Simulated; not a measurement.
**RaAg2 in the AlB2-type structure**

Method: PBE, scalar-relativistic; no spin polarisation; PAW, 600 eV, Γ-centred 8×8×8 mesh, 0.05 eV Gaussian smearing. The datasets are the program's generated set soft_2.

Space group P6/mmm (No. 191). a = 4.959 Å, b = 4.959 Å, c = 4.555 Å, α = 90.00°, β = 90.00°, γ = 120.00°
```
atom  site  symmetry       x       y       z
  Ra    1a     6/mmm  0.0000  0.0000  0.0000
  Ag    2d      -6m2  0.3333  0.6667  0.5000
```

The start was a prototype's sites filled with these elements, not a measured cell.

The cell above was scaled in volume, and shape and atoms were relaxed at each volume within its symmetry. Energies are counted from the cell above.

The cell is relaxed to zero pressure at this level.

```json
{"V (Å³/atom)": "30.56", "ΔE (meV/atom)": "10.3", "P (GPa)": "1.9"}
{"V (Å³/atom)": "31.05", "ΔE (meV/atom)": "5.3", "P (GPa)": "1.4"}
{"V (Å³/atom)": "31.69", "ΔE (meV/atom)": "1.4", "P (GPa)": "0.7"}
{"V (Å³/atom)": "32.34", "ΔE (meV/atom)": "0.0", "P (GPa)": "0.0"}
{"V (Å³/atom)": "32.99", "ΔE (meV/atom)": "1.1", "P (GPa)": "-0.6"}
{"V (Å³/atom)": "33.63", "ΔE (meV/atom)": "4.4", "P (GPa)": "-1.1"}
{"V (Å³/atom)": "34.60", "ΔE (meV/atom)": "13.0", "P (GPa)": "-1.7"}
{"V (Å³/atom)": "35.57", "ΔE (meV/atom)": "25.3", "P (GPa)": "-2.3"}
```

What do the points give for the equilibrium volume, the bulk modulus and its pressure derivative (third-order Birch–Murnaghan)?

V0 = 32.36 Å³/atom, B0 = 30 GPa, B0′ = 4.3.

B0·V0 = 29.9 GPa × 32.36 Å³ = 6.04 eV/atom sets the scale: near the minimum ΔE ≈ ½ B0 V0 x², with x = V/V0 − 1, and a pressure of 0.30 GPa squeezes the volume by about 1 %. At the ends of the curve: x = −5.5 % predicts 9.3 meV/atom and the run gives 10.3; x = +9.9 % predicts 29.9 meV/atom and the run gives 25.3. The curve is steeper than the parabola on the compressed side and flatter on the expanded side: the bulk modulus rises with pressure.

Scalar-relativistic only: spin–orbit splittings of the heavy atoms' levels are missing. The run is a metal.

Wall time of the runs with 3 atoms in the input, where recorded: PBE fixed-volume relaxation (7 runs), 47 to 90 s each; PBE single point, 98 s. They ran on 2 threads (processor not recorded). The times give a sense of scale, and aren't a controlled comparison. The program was a development build.
